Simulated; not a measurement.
## Kick test of a cell of AsPdS

The structure comes from a generated guess, relaxed at this level; another structure or a mixture of phases may lie lower.

The calculation used DFT PBE, scalar-relativistic, plane waves, PAW. Plane waves to 420 eV, a k mesh through Γ of 12×12×8 on the computed 3-atom cell and Gaussian smearing (0.10 eV); no spin polarisation.

The cell below (3 atoms, space group P3m1 (No. 156)) is relaxed within its symmetry.

```
As Pd S
1.0
     3.61721    0.00000    0.00000
    -1.80861    3.13260    0.00000
     0.00000    0.00000    4.66316
As Pd S
1 1 1
Direct
  0.00000 0.00000 0.29661
  0.33333 0.66667 0.00038
  0.66667 0.33333 0.70301
```

For the test a repeat of it with 6 atoms (edges 3.62, 4.66, 6.27 Å) was strained at random (σ = 1.5 % a component), the atoms were moved at random (σ = 0.10 Å), and all was relaxed again on a coarse 6×6×4 mesh (in the run’s order of axes) with 0.20 eV smearing, with no symmetry imposed.

An odd number of electrons in the primitive cell allows no gap without spin; a larger cell or a magnetic state could open one.

Question: Is the structure stable against such a distortion?

Answer: It doesn't return. The energy falls by 102 meV/atom on that mesh, the volume changes by 14.8 %, and the end has space group R3m (No. 160) at a loose tolerance. Relaxed again on a 12×12×12 mesh with 0.10 eV smearing, the new structure lies 104 meV/atom below the first (mesh in the axes of the run's cell; the cell below is made exact in the group named). Space group R3m (No. 160), trigonal, a = 3.880 Å, c = 13.953 Å. Around As lie 1 S at 2.30 Å and 3 Pd at 2.51 Å; Pd is surrounded by 3 As at 2.51 Å and 3 S at 2.55 Å; around S lie 1 As at 2.30 Å and 3 Pd at 2.55 Å.

```
CELL_PARAMETERS angstrom
1.94024 1.12020 4.65107
-1.94024 1.12020 4.65107
0.00000 -2.24040 4.65107
ATOMIC_POSITIONS crystal
As 0.91836 0.91836 0.91836
Pd 0.33266 0.33266 0.33266
S 0.75375 0.75375 0.75375
```

Wall times, where recorded: PBE single point (6 atoms), 26 s; PBE cell relaxation (3 runs, 3 to 6 atoms), 94 s to 9.4 min each. They ran on one thread of Intel Xeon Platinum 8488C (Sapphire Rapids). Launch command: `dft run input.yaml --threads 1 --pin off --max-ram 2560MiB --backend cpu --events-out ev --progress --plain --runs-dir out`. The times give a sense of scale, and aren't a controlled comparison. The hosts were shared, so the times are rough. The program was a development build.
